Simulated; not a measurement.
MgF$_{2}$:
```xyz
12
Lattice="4.9540 0.0000 0.0000 0.0000 4.9540 0.0000 0.0000 0.0000 4.9540" Properties=species:S:1:pos:R:3 pbc="T T T"
Mg     0.0000     2.4770     2.4770
Mg     2.4770     2.4770     0.0000
Mg     2.4770     0.0000     2.4770
Mg     0.0000     0.0000     0.0000
F      1.6849     0.7921     4.1619
F      3.2691     4.1619     0.7921
F      0.7921     4.1619     1.6849
F      4.1619     0.7921     3.2691
F      4.1619     1.6849     0.7921
F      0.7921     3.2691     4.1619
F      3.2691     3.2691     3.2691
F      1.6849     1.6849     1.6849
```

Relaxed with PBEsol. Special points in fractions of this cell's reciprocal vectors: Γ (0.000, 0.000, 0.000); X (0.000, 0.500, 0.000); M (0.500, 0.500, 0.000); R (0.500, 0.500, 0.500); X1 (0.500, 0.000, 0.000).

### Question
List the band energies nearest the valence-band maximum at these points for the unnamed program at the PBEsol level (PAW).

### Answer
In eV from the valence-band maximum; about four levels below and three above (degenerate sets whole), none deeper than 8.9 eV; points with the same levels are listed once.

```tsv
k	below	above
Γ	-0.28 0.00 0.00 0.00	6.82 12.49 12.49 12.49
X	-0.29 -0.29 -0.06 -0.06	9.10 9.10 12.85 12.85
M	-0.28 -0.28 -0.28 -0.28	10.67 10.67 10.67 10.67
R	-0.50 -0.50 -0.50 -0.50	11.80 11.80 11.80 11.80
```

Space group Pa-3. The first step of the workflow began from a Materials Project structure, measured or hypothetical; the Crystallography Open Database copy checked does not list it. It is not the phase usual at ambient conditions (space group No. 136). The cell was relaxed with PBEsol under the symmetry of its start; whether a distortion lowers the energy is not shown.

Potentials: the later of the program's two PAW sets.
